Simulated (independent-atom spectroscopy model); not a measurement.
**X-ray reflectivity of TiO₂ / CaF₂ / NbN / SiO₂**

Simulated: specular X-ray reflectivity by Parratt recursion with Névot-Croce roughness and Henke factors; no beam divergence or background; θ is the grazing angle of incidence, not 2θ. Photon energy 8047.8 eV; layers from the top.

```
layer  density (g/cm³)  thickness (nm)  roughness of its top (nm)
 TiO₂             3.64            2.57                       0.49
 CaF₂             2.86            11.2                       0.69
  NbN             7.33            9.41                       0.11
 SiO₂              2.2       substrate                        0.4
```

```csv
θ (°),log₁₀ R
0.09,-0.01
0.13,-0.02
0.17,-0.03
0.21,-0.05
0.25,-0.09
0.29,-0.23
0.33,-0.53
0.37,-0.43
0.41,-0.51
0.45,-0.87
0.49,-1.66
0.53,-2.11
0.57,-2.09
0.61,-2.74
0.65,-2.44
0.69,-1.96
0.73,-1.91
0.77,-2.17
0.81,-2.74
0.85,-2.84
0.89,-2.59
0.93,-2.65
0.97,-3.05
1.01,-3.49
1.05,-3.18
1.09,-3.08
1.13,-3.31
1.17,-3.63
1.21,-3.31
1.25,-3.07
1.29,-3.08
1.33,-3.35
1.37,-3.96
1.41,-5.78
1.45,-4.95
1.49,-5.26
1.53,-4.82
1.57,-3.99
1.61,-3.68
1.65,-3.62
1.69,-3.78
1.73,-4.10
1.77,-4.38
1.81,-4.40
1.85,-4.47
1.89,-4.75
1.93,-4.85
1.97,-4.56
2.01,-4.42
2.05,-4.47
```

The reflectivity stays below one half from 0.33° on. Away from its ends the grid shows 9 minima deeper than 0.02 in log₁₀ R, and log₁₀ R is -4.5 at 2.05°.
